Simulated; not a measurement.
## Lu3Ga5Ni with hamiltonian.hubbard, scf.max_iter changed

All numbers are calculated (PBE, no spin polarisation, no spin-orbit coupling; PAW set soft_2, 420 eV, k-mesh 6×6×8), not measured. These are the settings of the reference run.

Cell:

```
Ga Lu Ni
1.0
     6.78184    0.00000    0.00000
    -3.39092    5.87324    0.00000
     0.00000    0.00000    4.17250
Ga Lu Ni
5 3 1
Direct
  0.23616 0.00000 0.00000
  0.00000 0.23616 0.00000
  0.66667 0.33333 0.00000
  0.33333 0.66667 0.00000
  0.76384 0.76384 0.00000
  0.59140 0.00000 0.50000
  0.40860 0.40860 0.50000
  0.00000 0.59140 0.50000
  0.00000 0.00000 0.50000
```

The reference run of this cell is solved again as a single point with these keys changed:

| key | reference run | changed run |
| --- | --- | --- |
| hamiltonian.hubbard | not typed | {sites: [{species: Ni, l: f, u_eff: 30.0}]} |
| scf.max_iter | not typed | 75 |

How does the changed run end?

It is refused before the calculation starts. Message: Error: inconsistent input (hamiltonian.hubbard.sites[].l, hamiltonian.hubbard.sites[].shell): the file of Ni doesn't list 4f, and it can't be added: PBE doesn't bind the shell 4f of the free atom, whose level lies at +1.11 eV. Type an atom or ion with it (hamiltonian.pseudopotentials.projection_atoms), take another file or name another shell
